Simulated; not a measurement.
Input:

Input:
```yaml
crystal:
  lattice:
    - [-2.3072083898, 2.6429333855, 10.3589243438]
    - [2.3072083898, -2.6429333855, 10.3589243438]
    - [2.3072083898, 2.6429333855, -10.3589243438]
  atoms:
    - { symbol: Al, position: [0.5615658433, 0.0615658433, 0.5] }
    - { symbol: Al, position: [0.4384341567, 0.9384341567, 0.5] }
    - { symbol: Sn, position: [0.6355590596, 0.6355590596, 0.0] }
    - { symbol: Sn, position: [0.3644409404, 0.3644409404, 0.0] }
    - { symbol: Ba, position: [0.0, 0.5, 0.5] }
    - { symbol: Ba, position: [0.8180188391, 0.8180188391, 0.0] }
    - { symbol: Ba, position: [0.1819811609, 0.1819811609, 0.0] }
kpoints:
  mp_grid: { grid: [12, 12, 12] }
  band_path:
    path:
      - [[0.0, 0.0, 0.0], [0.5, 0.5, -0.5], [0.2624017888, 0.7375982112, -0.2624017888]]  # Γ-X-F_2
      - [[-0.2624017888, 0.2624017888, 0.2624017888], [0.0, 0.0, 0.0], [0.2662735806, -0.2662735806, 0.2662735806]]  # Σ_0-Γ-Y_0
      - [[0.7337264194, 0.2662735806, -0.2662735806], [0.5, 0.5, -0.5]]  # U_0-X
      - [[0.0, 0.0, 0.0], [0.0, 0.5, 0.0], [0.25, 0.25, 0.25], [0.5, 0.0, 0.0], [0.0, 0.0, 0.0], [0.0, 0.0, 0.5], [0.25, 0.25, 0.25]]  # Γ-R-W-S-Γ-T-W
    npoints: 10
hamiltonian:
  xc: r2scan
  pseudopotentials: { kind: paw }
scf:
  n_extra_bands: 14
  convergence: { dr2_threshold: 0.0000000001 }
  occupations: { method: gaussian, width: 0.1 }
checkpoint: { write: metal.run }
output:
  forces: true
  stress: true
  eigenvalues: true
  cutoff_correction: 700 eV
  dos:
    e_range: [-15.0, 12.0]
    de: 0.05
    nscf_kmesh: { grid: [18, 18, 18] }
    projected: { site_lists: { cell: [Al, Ba, Sn] } }
```

Output (shortened):

```
basis.fft_grid_basis auto: the FFT boxes are laid along the combinations [[1, 0, 1], [0, 1, 1], [0, 0, 1]] of the cell's own vectors, 5.286, 4.614 and 10.937 Å …
Pseudopotential: Al, paw, valence charge 3
Pseudopotential: Sn, paw, valence charge 14
Pseudopotential: Ba, paw, valence charge 10
Functional definition: r2SCAN
Crystal: 7 atoms, lattice volume = 252.667 Å³
Basis set: ecut = 500 eV, 6417 PW (Γ), FFT grids on a1+a3, a2+a3, a3, exchange–correlation on 160×144×320 points (64 copies of the dense FFT grid, shifted against one another)
Bands: 46, of which v1, the nominal top of the filled ones, is band 32 counted from 1 (31 counted from 0)
Symmetry: 8 space group operations
Space group: Immm (ITA 71), of the structure as read, at distance tolerance 6.3e-5 Å
k-points: 280 of 1728
SCF iter   1: F=—  HF=-31055.812544 eV  |F-HF|=—  |Δ(HF+E_count)|=         —  Δρ=4.11e-3  dr2=8.21e-2  dr2_τ=1.80e-2  ethr=1.77e-3  ⟨swp⟩=11.0  Hψ=77366  notcnv=0  defer=182
preconditioner: auto → Kerker (q_TF=auto, 2.170 Å⁻¹)
SCF iter   2: F=—  HF=-31055.979579 eV  |F-HF|=—  |Δ(HF+E_count)|=   1.67e-1  Δρ=2.47e-3  dr2=3.83e-2  dr2_τ=5.37e-4  ethr=1.28e-4  ⟨swp⟩=2.0  Hψ=22293  notcnv=0  defer=2065
SCF iter   3: F=—  HF=-31055.972603 eV  |F-HF|=—  |Δ(HF+E_count)|=   6.98e-3  Δρ=7.28e-4  dr2=3.68e-3  dr2_τ=9.24e-5  ethr=5.98e-5  ⟨swp⟩=2.3  Hψ=17723  notcnv=0  defer=2065
SCF iter   4: F=—  HF=-31055.972362 eV  |F-HF|=—  |Δ(HF+E_count)|=   2.41e-4  Δρ=2.58e-4  dr2=2.73e-4  dr2_τ=5.93e-6  ethr=5.74e-6  ⟨swp⟩=3.0  Hψ=21295  notcnv=0  defer=2065
SCF iter   5: F=—  HF=-31055.972454 eV  |F-HF|=—  |Δ(HF+E_count)|=   9.13e-5  Δρ=9.34e-5  dr2=4.09e-5  dr2_τ=3.63e-7  ethr=4.27e-7  ⟨swp⟩=2.1  Hψ=14603  notcnv=0  defer=2065
SCF iter   6: F=—  HF=-31055.972470 eV  |F-HF|=—  |Δ(HF+E_count)|=   1.61e-5  Δρ=1.94e-5  dr2=2.41e-6  dr2_τ=1.62e-8  ethr=6.40e-8  ⟨swp⟩=2.5  Hψ=17661  notcnv=0  defer=2065
SCF iter   7: F=—  HF=-31055.972459 eV  |F-HF|=—  |Δ(HF+E_count)|=   1.06e-5  Δρ=6.22e-6  dr2=2.30e-7  dr2_τ=2.22e-9  ethr=3.76e-9  ⟨swp⟩=2.1  Hψ=14397  notcnv=0  defer=2065
SCF iter   8: F=—  HF=-31055.972459 eV  |F-HF|=—  |Δ(HF+E_count)|=   6.18e-8  Δρ=1.68e-6  dr2=2.04e-8  dr2_τ=2.27e-10  ethr=3.60e-10  ⟨swp⟩=2.7  Hψ=18487  notcnv=0  defer=2065
SCF iter  11: F=-31055.972459 eV  HF=-31055.972459 eV  |F-HF|=2.18e-11  |Δ(HF+E_count)|=  7.28e-12  Δρ=6.12e-8  dr2=1.72e-11  dr2_τ=3.80e-13  ethr=1.00e-12  ⟨swp⟩=13.1  Hψ=67820  notcnv=0
SCF 1 converged in 11 iterations: F = -31055.972459 eV  dr2 = 1.72e-11
NSCF: frozen V_eff on 114 k-points
NSCF: frozen V_eff on 865 k-points
SCF converged after 11 iterations
Free energy (F): -31055.972459 eV
Harris-Foulkes:  -31055.972459 eV  (|F-HF|=2.18e-11)
Internal energy: -31055.960129 eV  (E = F + TS)
E sigma→0 (E₀):  -31055.966294 eV
Entropy (-TS):   -0.012331 eV (-1.762 meV/atom)
Estimated correction to a cutoff of 700 eV: -0.002130 eV
Fermi energy:    7.582077 eV
--- Per-component energies (eV) ---
  E_band       = -436.926385
  E_kinetic    = 922.365409
  E_local      = -3512.647520  (includes V_loc(G=0)·N_el)
  E_nonlocal   = 122.086641
  E_hartree    = 1775.016048
  E_xc         = -1290.570427
  E_vxc        = -708.558412  (∫ρ·V_xc dr)
  E_paw        = -25023.421667  (= ΣΔE_a)
  E_vpaw       = -847.034182  (= ΣTr[D̂ρ^β])
  E_aug_tail   = -0.000004  (compensation charges beyond the density's cutoff)
  E_vtau       = 36.829653  (kinetic-family band-sum trace: ∫τ·v_τ [+ j·A + Jᵃ·Aᵃ] dr)
  E_ewald      = -4050.350280
  E_core_change = 1.561671  (= ΣΔE_core)
  E_smearing   = -0.012331  (= −TS)
  E_closure    =  0.000000  (closes the sum)
  Σ components = -31055.972459   (vs F -31055.972459, Δ=0.00e0)
  [band-id]    e_kinetic+e_local+e_nonlocal+2·e_hartree+e_vxc+e_vpaw+e_augmentation_tail+e_vtau = -436.926319   (vs E_band -436.926385, Δ=6.58e-5)
--- Forces (eV/Å), atoms counted from 1 ---
  atom   1  Al     0.00000000     0.00000000    -0.00007087
  atom   2  Al     0.00000000     0.00000000     0.00007087
  atom   3  Sn     0.00000000     0.00000000    -0.00010174
  atom   4  Sn     0.00000000     0.00000000     0.00010174
  atom   5  Ba     0.00000000     0.00000000     0.00000000
  atom   6  Ba     0.00000000     0.00000000     0.00030176
  atom   7  Ba     0.00000000     0.00000000    -0.00030176
  max |Σ_I F_I| component: 0.00e0 eV/Å
--- Stress (GPa, compression-positive) ---
       -0.001367       0.000000       0.000000
        0.000000      -0.000727       0.000000
        0.000000       0.000000       0.001606
  P = ⅓ Tr σ = -0.0002 GPa (-0.002 kbar)
--- Band table (eV; the first three rows and the last of 280) ---
  k-point 0: bands = ["-21.8565", "-21.8292", "-21.4027", "-13.8092", "-13.8090", "-13.8027", "-13.8023", "-13.7709", "-13.7708", "-13.7456", "-13.7440", "-13.7423", "-13.7422", "-6.7894", "-6.7395", "-6.7227", "-6.6202", "-6.6109", "-6.5348", "-6.2454", …
  k-point 1: bands = ["-21.8547", "-21.8293", "-21.4019", "-13.8094", "-13.8093", "-13.8020", "-13.8016", "-13.7713", "-13.7712", "-13.7455", "-13.7440", "-13.7423", "-13.7421", "-6.7893", "-6.7666", "-6.7076", "-6.6170", "-6.6166", "-6.5495", "-6.2460", …
  k-point 2: bands = ["-21.8500", "-21.8296", "-21.3997", "-13.8099", "-13.8099", "-13.8001", "-13.7998", "-13.7721", "-13.7721", "-13.7453", "-13.7440", "-13.7422", "-13.7420", "-6.7909", "-6.7899", "-6.7206", "-6.6349", "-6.6023", "-6.5843", "-6.2470", …
  k-point 279: bands = ["-21.8562", "-21.8296", "-21.4026", "-13.8093", "-13.8089", "-13.8028", "-13.8022", "-13.7709", "-13.7709", "-13.7453", "-13.7443", "-13.7427", "-13.7419", "-6.8281", "-6.7417", "-6.6647", "-6.6232", "-6.6080", "-6.5311", "-6.2675", …
```

Cost: very roughly 12 core-minutes on shared cores.

The workflow started from an entry of the Crystallography Open Database (COD). Its standing as an ambient phase is unchecked. Symmetry was held in the r²SCAN relaxation; whether a distortion lowers the energy is not shown. Scalar-relativistic: spin–orbit coupling is off unless named, which matters more the heavier the elements.

Potentials: the later of the program's two PAW sets.

The program is a plane-wave DFT code.
